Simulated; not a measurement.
# Calculated with an electronic-structure code: CeB2Ru3, single run

input.yaml:

```yaml
crystal:
  lattice:
    - [5.54882642, 0.0, 0.0]
    - [-2.77441321, 4.80542222, 0.0]
    - [0.0, 0.0, 3.00281162]
  atoms:
    - { symbol: Ru, position: [0.5, 0.0, 0.5] }
    - { symbol: Ru, position: [0.5, 0.5, 0.5] }
    - { symbol: Ru, position: [0.0, 0.5, 0.5] }
    - { symbol: B, position: [0.3333, 0.6667, 0.0] }
    - { symbol: B, position: [0.6666, 0.3333, 0.0] }
    - { symbol: Ce, position: [0.0, 0.0, 0.0] }
kpoints:
  mp_grid: { grid: [4, 4, 6], shift: [0, 0, 0] }
magnetization:
  spin_polarized: true
scf:
  occupations: { method: cold, width: 0.0995 }
  max_iter: 60
hamiltonian:
  pseudopotentials: { kind: paw }
  xc: gga
basis:
  ecutwfc: 420
output:
  forces: true
  stress: true
  eigenvalues: true
```

Run with:

```bash
dft run input.yaml --threads 1 --pin off --max-ram 2560MiB --backend cpu --events-out ev --progress --plain --runs-dir out
```

Origin of the cell: a database entry, scaled a little.

Output:

```
Error: YAML parse error: error: line 22 column 7: hamiltonian.xc: unknown variant `gga`, expected one of `lda`, `lda-pw`, `pw92`, `pbe`, `pbesol`, `rpbe`, `revpbe`, `blyp`, `pbe0`, `revpbe0`, `b3lyp`, `b3lyp5`, `hse06`, `wpbeh`, `hiss`, `lc_wpbe`, `cam_b3lyp`, `hf`, `r2scan`, `r2scanh`, `r2scan0`, `r2scan50`
  --> <input>:22:7
   |
20 | hamiltonian:
21 |   pseudopotentials: { kind: paw }
22 |   xc: gga
   |       ^ hamiltonian.xc: unknown variant `gga`, expected one of `lda`, `lda-pw`, `pw92`, `pbe`, `pbesol`, `rpbe`, `revpbe`, `blyp`, `pbe0`, `revpbe0`, `b3lyp`, `b3lyp5`, `hse06`, `wpbeh`, `hiss`, `lc_wpbe`, `cam_b3lyp`, `hf`, `r2scan`, `r2scanh`, `r2scan0`, `r2scan50`
23 | basis:
24 |   ecutwfc: 420
   |
```

Q: What is wrong with this input?

A: It holds an unknown functional: `hamiltonian.xc` typed as gga. The input was rejected before any iteration.

The run behind this (6 atoms in its input) lasted 0.01 s of wall time on one thread (processor not recorded). The program was a development build.
